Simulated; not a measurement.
In2SbAs:
```yaml
crystal:
  lattice:
    - [2.22895, 1.28688, 7.29083]
    - [-2.22895, 1.28688, 7.29083]
    - [0.00000, -2.57377, 7.29083]
  atoms:
    - { symbol: In, position: [0.00494, 0.00494, 0.00494] }
    - { symbol: In, position: [0.49533, 0.49533, 0.49533] }
    - { symbol: Sb, position: [0.62433, 0.62433, 0.62433] }
    - { symbol: As, position: [0.12542, 0.12542, 0.12542] }
```

Relaxed with PBEsol. Special points in fractions of this cell's reciprocal vectors: Γ (0.000, 0.000, 0.000); T (0.500, 0.500, 0.500); H2 (0.813, 0.187, 0.500); H0 (0.500, -0.187, 0.187); L (0.500, 0.000, 0.000); S0 (0.344, -0.344, 0.000); S2 (0.656, 0.000, 0.344); F (0.500, 0.000, 0.500).

Question: List the band energies nearest the Fermi level at these points for DFT-PBEsol with PAW potentials.

Answer: In eV from the Fermi level; about four levels below and three above (degenerate sets whole), none deeper than 8.9 eV; points with the same levels are listed once.

```
k                     below                above
--  -----------------------  -------------------
Γ   -1.29 -1.29 -0.91 -0.22       0.02 0.02 0.86
T   -1.14 -1.14 -0.30 -0.30  0.19 1.43 3.85 3.85
H2  -3.37 -3.07 -2.07 -1.82       1.91 2.03 3.77
L   -2.89 -2.77 -2.17 -1.54       1.47 2.05 3.51
S0  -3.45 -3.03 -2.14 -1.81       1.74 2.62 3.49
F   -2.47 -2.42 -1.14 -1.05       0.38 1.25 1.43
```

Space group R3m. The workflow started from a Materials Project entry (that database holds measured and hypothetical structures alike); the Crystallography Open Database copy checked does not list it. Its standing as an ambient phase is unchecked. The PBEsol relaxation kept the symmetry of its start; whether a distortion lowers the energy is not shown. A small band overlap can be real or an error of a semilocal functional. The Fermi level of a semimetal is unsure by some 0.05 eV on such meshes. Spin–orbit coupling is left out wherever it is not named.

Potentials: the later of the program's two PAW sets.
